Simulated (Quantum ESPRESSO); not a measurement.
Field gradients of BaSrO2 from the PAW reconstruction of the field gradient on a scalar-relativistic PBE ground state (a modified build of Quantum ESPRESSO, JTH datasets). The input of pw.x:

```
&CONTROL
  calculation = 'scf'
  prefix = 'x'
  pseudo_dir = './pseudo'
  outdir = './out'
  tprnfor = .true.
/
&SYSTEM
  ibrav = 0
  nat = 4
  ntyp = 3
  ecutwfc = 45
  ecutrho = 180
  occupations = 'fixed'
  nbnd = 20
/
&ELECTRONS
  conv_thr = 1e-11
/
ATOMIC_SPECIES
Ba 137.327 Ba.GGA_PBE-JTH.UPF
Sr 87.620 Sr.GGA_PBE-JTH.UPF
O 15.999 O.GGA_PBE-JTH.UPF
CELL_PARAMETERS angstrom
    3.803441400000     0.000000000000     0.000000000000
    0.000000000000     3.803441400000     0.000000000000
    0.000000000000     0.000000000000     5.536356000000
ATOMIC_POSITIONS crystal
Ba     0.500000000000     0.500000000000     0.500000000000
Sr     0.000000000000     0.000000000000     0.000000000000
O      0.500000000000     0.500000000000     0.000000000000
O      0.000000000000     0.000000000000     0.500000000000
K_POINTS automatic
6 6 4 0 0 0
```
The cell was made here from a computed Materials Project entry: strained by +2 % along the unique axis and by -1 % across it, atoms relaxed (PBE without dispersion, pw.x of Quantum ESPRESSO, symmetry kept). The parent is BaSrO2 in P4/mmm; whether this form has been observed was not checked. Stability against distortions was not tested.

Vzz is the sum of three terms, each taken along its main axis: the smooth valence density, the ions (nucleus and frozen core) with the augmentation charges of all other spheres, and the all-electron minus smooth density in the atom's own sphere. The split hangs on the datasets.  Cores are frozen. Against all-electron runs on small test molecules, this scheme's |Vzz| missed by −2 to +6 % on O. Ba, Sr had no test against all-electron runs. Spin–orbit coupling is left out, a limit on Ba.

| site | smooth valence density | ions and other spheres | own sphere | Vzz (a.u.) |
|---|---|---|---|---|
| Ba (atom 1) | 0.038 | -0.033 | ? | ? |
| Sr (atom 2) | 0.000 | 0.003 | ? | ? |
| O1 (atom 3) | -0.071 | 0.027 | ? | ? |
| O2 (atom 4) | 0.177 | -0.089 | ? | ? |

Problem. What belongs in the gaps?

Solution. 
- Ba (atom 1), own sphere: 0.514
- Ba (atom 1), Vzz (a.u.): 0.518
- Sr (atom 2), own sphere: 0.220
- Sr (atom 2), Vzz (a.u.): 0.222
- O1 (atom 3), own sphere: -0.157
- O1 (atom 3), Vzz (a.u.): -0.200
- O2 (atom 4), own sphere: 0.310
- O2 (atom 4), Vzz (a.u.): 0.399
